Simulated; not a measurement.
SiS2 (SiS2 type, space group Ibam)

```xyz
6
Lattice="-3.1829 5.5635 2.7964 3.1829 -5.5635 2.7964 3.1829 5.5635 -2.7964" Properties=species:S:1:pos:R:3 pbc="T T T"
S      2.0274     4.4107     2.7964
S      1.1555    -1.1528     2.7964
S      2.0274     6.7162     0.0000
S      1.1555     1.1528     0.0000
Si     0.0000     0.0000     4.1945
Si     0.0000     0.0000     1.3982
```

Calculation: PBE (plane waves to 420 eV, PAW, scalar-relativistic). Harmonic phonons by density-functional perturbation theory on a 6×6×6 k mesh, in cm⁻¹; i marks imaginary ones, q is in fractions of the reciprocal vectors of the cell shown, and the three acoustic modes at Γ are left out. The non-analytic (LO-TO) term is not included, so polar modes at Γ have their transverse values. The program warned that its band solver left a few bands short of their tolerance. SiS2 was relaxed with its symmetry unable to fall. This is the known chain structure of SiS2, but PBE lacks the dispersion forces that hold the chains together: the relaxed cell is far too large across the chains, and the lowest modes, in which chains move against each other, belong to this swollen cell and not to the real crystal.

**Question.** List the wavenumbers at Γ, S = (0.5, 0.0, 0.0), R = (0.0, 0.5, 0.0), T = (0.5, 0.5, 0.0), with degeneracies.

**Answer.** 
```
q                                                                                        wavenumbers (cm⁻¹)
-------------------  --------------------------------------------------------------------------------------
Γ                                  23, 112, 171, 173, 174, 176, 342, 353, 415, 416, 417, 451, 570, 571, 608
S = (0.5, 0.0, 0.0)  31 (×2), 91 (×2), 106 (×2), 213 (×2), 216 (×2), 399 (×2), 422 (×2), 571 (×2), 583 (×2)
R = (0.0, 0.5, 0.0)  35 (×2), 90 (×2), 107 (×2), 212 (×2), 215 (×2), 398 (×2), 422 (×2), 572 (×2), 579 (×2)
T = (0.5, 0.5, 0.0)     6, 11, 16, 19, 111, 171, 172, 175, 176, 343, 353, 415, 416, 417, 452, 573, 582, 609
```
